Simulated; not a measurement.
HgF$_{2}$ (fluorite, Fm-3m), plane-wave PAW PBE. The conduction-band minimum lies at Γ, with 1 equivalent valley. Second derivatives d²E/dk² of the lowest band at one valley (eV·Å²), along Cartesian directions:

```csv
direction,d²E/dk²
[100],28.23
[010],28.23
[001],28.23
[110],28.24
[101],28.24
[011],28.24
```

Q: Find the principal effective masses, the density-of-states mass and the conductivity mass.

A: Off-diagonal terms follow from H_xy = H[110] − (H_xx + H_yy)/2, and m*/mₑ = 7.620 eV·Å² over each eigenvalue: 0.27, 0.27, 0.27. One valley's DOS mass (m₁m₂m₃)^(1/3) = 0.27, conductivity mass 3/(Σ 1/mᵢ) = 0.27 mₑ.

Q: What effective density of states Nc follows at 300 K for parabolic valleys?

A: Nc = 2.509e19 × 1 × (0.27)^(3/2) ≈ 3.5e18 cm⁻³.

The workflow started from an entry of the Crystallography Open Database (COD). Whether it is the stable phase at ambient conditions was not checked. The PBE relaxation kept the symmetry of its start; whether a distortion lowers the energy is not shown. Spin–orbit coupling is left out wherever it is not named.

Potentials: the later of the program's two PAW sets.

Edges and masses are those of Kohn–Sham bands, whose gap is no quasiparticle gap.
